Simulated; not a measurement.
Consider the following.

BeRh:
```yaml
crystal:
  lattice:
    - [2.75267, 0.00000, 0.00000]
    - [0.00000, 2.75267, 0.00000]
    - [0.00000, 0.00000, 2.75267]
  atoms:
    - { symbol: Be, position: [0.50000, 0.50000, 0.50000] }
    - { symbol: Rh, position: [0.00000, 0.00000, 0.00000] }
```

This is the PBEsol-relaxed structure.

Problem. All from plane-wave PAW PBEsol, unless another level is named. Give the Debye temperature from the elastic constants.

Solution. 550 K.

Problem. What about the highest zone-centre frequency?

Solution. 437 cm⁻¹.

Space group Pm-3m (CsCl type). A made-up cell: these elements were put on the sites of a structure type; the Crystallography Open Database copy checked does not list it. Its standing as an ambient phase is unchecked. Symmetry was held in the PBEsol relaxation; of distortions, only those at the zone centre were tested. The run is not spin-polarised. As this level gives no gap, shear constants depend on the k-mesh and smearing (Fermi–Dirac, 0.1 eV here). As this level gives no gap, phonon frequencies hold no LO–TO term and depend on the k-mesh and smearing (Fermi–Dirac, 0.1 eV here).

Potentials: the earlier of the program's two PAW sets. The files were generated under PBE; for other functionals the program regenerates the frozen cores, and for LDA and PBEsol the local potential too.
